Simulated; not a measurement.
The cell is COD entry 1523516, as deposited and not checked against the literature; nothing was relaxed.

TiRe: DFT, r2SCAN, PAW with the program's default frozen-core files, scalar-relativistic. What sets it apart from a plain run of this crystal: functional r2scan.

```yaml
crystal:
  lattice:
    - [3.118, 0.0, 0.0]
    - [0.0, 3.118, 0.0]
    - [0.0, 0.0, 3.118]
  atoms:
    - { symbol: Ti, position: [0.5, 0.5, 0.5] }
    - { symbol: Re, position: [0.0, 0.0, 0.0] }
kpoints:
  mp_grid: { grid: [13, 13, 13] }
  band_path:
    path:
      - [0.0, 0.0, 0.0]
      - [0.0, 0.5, 0.0]
      - [0.5, 0.5, 0.0]
      - [0.0, 0.0, 0.0]
      - [0.5, 0.5, 0.5]
      - [0.0, 0.5, 0.0]
      - [0.5, 0.5, 0.5]
      - [0.5, 0.5, 0.0]
    npoints: 5
scf:
  occupations: { method: fermi_dirac, width: 0.05 }
hamiltonian:
  xc: r2scan
  pseudopotentials: { kind: paw }
output:
  forces: true
  stress: true
  eigenvalues: true
  efg: { contact_densities: true }
```

Output:

```
Re: output.efg is read without spin–orbit coupling, which moves field gradients at and beside such atoms by some per cent and up to a factor of two; PAW files take it under magnetization.noncollinear and magnetization.spin_orbit
Engine: dft
Pseudopotentials: kind: paw
Pseudopotential: Ti, paw, valence charge 12, recommended cutoff 500 eV (meta_gga)
Pseudopotential: Re, paw, valence charge 15, recommended cutoff 500 eV (meta_gga)
Functional definition: r2SCAN
  parameter k0 = 0.174
  parameter k1 = 0.065
  parameter a1 = 4.9479
  exchange = r2scan_x(k0 = k0, k1 = k1, a1 = a1)
  correlation = r2scan_c
Crystal: 2 atoms, lattice volume = 30.313 Å³
Basis set: ecut = 500 eV, 751 PW (Γ), exchange–correlation on 96×96×96 points (64 copies of the dense FFT grid, shifted against one another)
Bands: 18, of which v1, the nominal top of the filled ones, is band 14 counted from 1 (13 counted from 0)
Symmetry: 48 space group operations
Space group: Pm-3m (ITA 221), of the structure as read, at distance tolerance 3.1e-5 Å
k-points: 84 of 2197
Non-local potential: Ti, projectors of the file, l = 0: 3, l = 1: 2, l = 2: 3, l = 3: 1
Non-local potential: Re, projectors of the file, l = 0: 3, l = 1: 2, l = 2: 2, l = 3: 1
PAW form: soft (Blöchl's): semilocal exchange-correlation on the pseudo side does not see the compensation charge
PAW frozen core: Ti, regenerated for the run's functional (the file was generated under x = pbe(κ = 0.804, μ = 0.2195149727645171), c = pbe(β = 0.06672455060314922))
PAW frozen core: Re, regenerated for the run's functional (the file was generated under x = pbe(κ = 0.804, μ = 0.2195149727645171), c = pbe(β = 0.06672455060314922))
PAW one-centre angular grid: Ti, 590 points (default); XC on 160 Gauss nodes
PAW one-centre angular grid: Re, 590 points (default); XC on 160 Gauss nodes
Initial density: superposition of atomic densities (neutral atoms: chi_scale 0, normalization atom), corrected by the library's trained network
Initial wavefunctions: pseudopotential atomic-orbital guess
Functional: x = r2scan, c = r2scan; τ floored in thin density (d = 2e-4 eV/Å³)
SCF iter   1: F=—  HF=-13386.068308 eV  |F-HF|=—  |Δ(HF+E_count)|=         —  Δρ=3.16e-2  dr2=4.94e-1  dr2_τ=1.18e-1  ethr=1.77e-3  ⟨swp⟩=5.1  Hψ=6321  notcnv=0
preconditioner: auto → none  [metal: Δε(μ)=0.030 eV  Ē_g=5.277 eV  σ=0.050 eV  W_gap=0.15  n_scr=6 (ndim 8)  ℏωp=22.4 eV  f_vac=0.000  D(μ)=1.32/eV (n_scr^D=6)  sad-step TF]
SCF iter   2: F=—  HF=-13386.059926 eV  |F-HF|=—  |Δ(HF+E_count)|=   8.38e-3  Δρ=1.56e-2  dr2=1.08e-1  dr2_τ=4.67e-2  ethr=1.77e-3  ⟨swp⟩=2.0  Hψ=2539  notcnv=0
SCF iter   3: F=—  HF=-13386.053854 eV  |F-HF|=—  |Δ(HF+E_count)|=   6.07e-3  Δρ=3.16e-3  dr2=8.49e-4  dr2_τ=1.49e-4  ethr=3.98e-4  ⟨swp⟩=2.0  Hψ=2124  notcnv=0
SCF iter   4: F=—  HF=-13386.055338 eV  |F-HF|=—  |Δ(HF+E_count)|=   1.48e-3  Δρ=1.43e-3  dr2=9.64e-4  dr2_τ=4.33e-5  ethr=3.14e-6  ⟨swp⟩=2.7  Hψ=2877  notcnv=0
SCF iter   5: F=—  HF=-13386.055220 eV  |F-HF|=—  |Δ(HF+E_count)|=   1.17e-4  Δρ=1.97e-4  dr2=2.35e-5  dr2_τ=2.20e-6  ethr=3.14e-6  ⟨swp⟩=2.0  Hψ=1671  notcnv=0
SCF iter   6: F=—  HF=-13386.055223 eV  |F-HF|=—  |Δ(HF+E_count)|=   2.56e-6  Δρ=2.02e-4  dr2=2.29e-5  dr2_τ=1.91e-6  ethr=8.72e-8  ⟨swp⟩=2.0  Hψ=1873  notcnv=0
SCF iter   7: F=-13386.055220 eV  HF=-13386.055220 eV  |F-HF|=1.07e-8  |Δ(HF+E_count)|=   2.53e-6  Δρ=6.80e-6  dr2=1.43e-8  dr2_τ=1.78e-9  ethr=3.70e-10  ⟨swp⟩=3.9  Hψ=5761  notcnv=0
the search or the solves at the SCF's close seem to have found levels that the self-consistency loop had missed (the run counts 1). By its estimate they hold under 1e-12 electrons; where the run keeps them, the occupations were computed again with them
SCF 1 converged in 7 iterations: F = -13386.055220 eV  dr2 = 1.43e-8
  greatest PAW one-centre occupation: 1.000 electrons in one spin orbital (limit 2), on the Ti atom at site 0 (counted from 0), in its partial waves of l = 1
NSCF: frozen V_eff on 36 k-points
SCF converged after 7 iterations
Free energy (F): -13386.055220 eV
Harris-Foulkes:  -13386.055220 eV  (|F-HF|=1.07e-8)
Internal energy: -13386.042719 eV  (E = F + TS)
E sigma→0 (E₀):  -13386.048969 eV
Entropy (-TS):   -0.012501 eV (-6.251 meV/atom)
Fermi energy:    18.716291 eV
--- Per-component energies (eV) ---
  E_band       = -253.336262
  E_kinetic    = 815.034783
  E_local      = -1538.157752  (includes V_loc(G=0)·N_el)
  E_nonlocal   = 57.388473
  E_hartree    = 590.957380
  E_xc         = -480.078907
  E_vxc        = -474.188362  (∫ρ·V_xc dr)
  E_paw        = -9746.269607  (= ΣΔE_a)
  E_vpaw       = -322.408578  (= ΣTr[D̂ρ^β])
  E_aug_tail   = 0.000061  (compensation charges beyond the density's cutoff)
  E_vtau       = 27.079350  (kinetic-family band-sum trace: ∫τ·v_τ [+ j·A + Jᵃ·Aᵃ] dr)
  E_ewald      = -3084.192822
  E_core_change = -0.724328  (= ΣΔE_core)
  E_smearing   = -0.012501  (= −TS)
  E_closure    = 0.000000  (closes the sum)
  Σ components = -13386.055220   (vs F -13386.055220, Δ=0.00e0)
--- Forces (eV/Å), atoms counted from 1 ---
  atom   1  Ti     0.00000000    -0.00000000     0.00000000
  atom   2  Re    -0.00000000    -0.00000000    -0.00000000
  max |Σ_I F_I| component: 2.41e-29 eV/Å
--- Stress (GPa, compression-positive) ---
       -3.381965       0.000000       0.000000
       -0.000000      -3.381965       0.000000
        0.000000       0.000000      -3.381965
  P = ⅓ Tr σ = -3.3820 GPa (-33.820 kbar)
--- PAW observables at the nuclei: V_zz in 10²¹ V/m², potentials from the cell's mean, atoms counted from 1 ---
  atom   1  Ti V_zz =    -0.000000   η = 0.0000   by run symmetry: forbidden
            electrostatic potential = -2539.840998 V   contact ρ = 56728.044254 e/Å³
  atom   2  Re V_zz =    +0.000000   η = 0.0000   by run symmetry: forbidden
            electrostatic potential = -15136.519508 V   contact ρ = 9539225.986605 e/Å³
--- Band table (eV; the first three rows and the last of 84) ---
  k-point 0: bands = ["-62.2122", "-39.6622", "-23.4306", "-23.4306", "-23.4306", "-14.7661", "-14.7661", "-14.7661", "10.6905", "14.4836", "14.4836", "18.7540", "18.7540", "18.7540", "21.9803", "21.9803", "23.7088", "23.7088"]
  k-point 1: bands = ["-62.2117", "-39.6613", "-23.4415", "-23.4290", "-23.4290", "-14.7805", "-14.7667", "-14.7667", "10.8251", "14.5512", "14.5830", "18.7277", "18.7277", "18.8072", "21.8315", "22.0313", "23.3739", "23.3739"]
  k-point 2: bands = ["-62.2104", "-39.6589", "-23.4715", "-23.4245", "-23.4245", "-14.8200", "-14.7684", "-14.7684", "11.2156", "14.7511", "14.8622", "18.6595", "18.6595", "18.9644", "21.4120", "22.1744", "22.6389", "22.6389"]
  k-point 83: bands = ["-62.1876", "-39.6058", "-23.5851", "-23.5840", "-23.5840", "-14.9609", "-14.9609", "-14.9583", "15.9643", "16.0460", "16.0460", "17.9610", "18.0354", "18.0354", "22.1389", "22.1389", "22.8448", "22.8448"]
```

Spin polarisation is left out, and whether a magnetic state lies lower isn't shown here.

The run behind this (2 atoms in its input) took 3.9 s on one thread (processor not recorded). The program was a development build.
